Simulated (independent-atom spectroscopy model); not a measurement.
Data sheet for Fe₃N from an independent-atom model

Density 7.125 g/cm³ (from a cell in the Crystallography Open Database); formula mass 182 g/mol; mass fractions Fe 92.3 %, N 7.7 %.

**X-ray optical constants.** Computed refractive index n = 1 − δ + iβ (Henke tables, independent atoms, no near-edge structure). The attenuation length counts photoabsorption alone, and no critical angle is given where β exceeds 0.3 δ.

| hν (eV) | δ | β | attenuation length (μm) | critical angle (°) |
| --- | --- | --- | --- | --- |
| 276 | 1.110e-02 | 3.939e-03 | 0.0908 | – |
| 392.4 | 5.505e-03 | 1.319e-03 | 0.191 | 6.01 |
| 421 | 4.733e-03 | 1.411e-03 | 0.166 | 5.57 |
| 652 | 1.521e-03 | 3.370e-04 | 0.449 | 3.16 |
| 929.7 | 1.315e-03 | 7.695e-04 | 0.138 | – |
| 1490 | 6.170e-04 | 1.528e-04 | 0.433 | 2.01 |
| 2984.3 | 1.544e-04 | 1.222e-05 | 2.71 | 1.01 |
| 4510.8 | 6.603e-05 | 2.609e-06 | 8.38 | 0.658 |
| 6930.3 | 2.543e-05 | 5.214e-07 | 27.3 | 0.409 |

The total electron density is 2.01 per Å³.

**X-ray fluorescence.** Simulated primary fluorescence of a thick homogeneous sample (Sherman equation, xraylib cascade cross sections); no secondary enhancement or detector response. Only a fixed set of main lines is modelled (Kα, Kβ; from Sc Lℓ, Lη, Lα, Lβ1-4,6,15, Lγ1-3; from Gd Mα and Mβ, which are rough), and Siegbahn partners within 80 eV are merged at their weighted mean. Lines under 1 keV or 0.3 % are left out.

Conditions: 59.54 keV photons, incidence 45°, take-off 45° from the surface.

| energy (keV) | assignment | relative intensity | depth (μm) |
| --- | --- | --- | --- |
| 6.400 | Fe Kα1,2 | 100.0 | 15 |
| 7.058 | Fe Kβ1,3 | 17.5 | 19 |

The depth is the 1/e sampling depth of each line in this geometry.

**Photoelectron survey.** Simulated survey. Each area is atoms × Dirac-Hartree-Slater cross section × dipole angular factor (unpolarised light) × TPP-2M mean free path, with flat transmission and tabulated elemental binding energies, so there are no chemical shifts. The TPP-2M gap parameter is set to 0, which shortens the paths if the solid is an insulator. Listed are full shells bound by more than 14 eV, with kinetic energy above 150 eV and area above 1 % of the strongest (a doublet is listed only if both partners pass the cuts on binding and kinetic energy, and then whole if its stronger partner passes 1 %); Auger lines and the 2s levels of N, O and F are left out, and shallow levels are bands in real solids.

Conditions: photon energy 1486.7 eV, 54.7° between source and analyser.

| binding energy (eV) | assignment | relative intensity |
| --- | --- | --- |
| 52.7 | Fe 3p | 24.9 |
| 91.3 | Fe 3s | 11.0 |
| 401.6 | N 1s | 7.3 |
| 706.8 | Fe 2p3/2 | 100.0 |
| 719.9 | Fe 2p1/2 | 51.2 |
| 844.6 | Fe 2s | 38.1 |

**Photon attenuation.** Mixture-rule values, computed from tabulated elemental coefficients (Elam et al. 2002): photoabsorption, coherent and incoherent scattering.

```
hν (keV)  μ/ρ (cm²/g)  half-value layer (mm)  photo (%)  coherent (%)  incoherent (%)
   8.048        278.4                0.00349       99.5           0.5             0.0
      10        157.8                0.00616       99.2           0.7             0.1
    10.4        142.1                0.00685       99.2           0.8             0.1
    14.2        61.32                 0.0159       98.6           1.2             0.2
   17.48        34.58                 0.0281       98.0           1.7             0.3
      40        3.367                  0.289       91.0           5.0             4.0
     200       0.1443                   6.74       15.6           6.7            77.8
     216       0.1358                   7.16       13.1           6.1            80.8
     356      0.09989                   9.74        4.1           3.2            92.7
   661.7      0.07375                   13.2        1.1           1.3            97.6
```
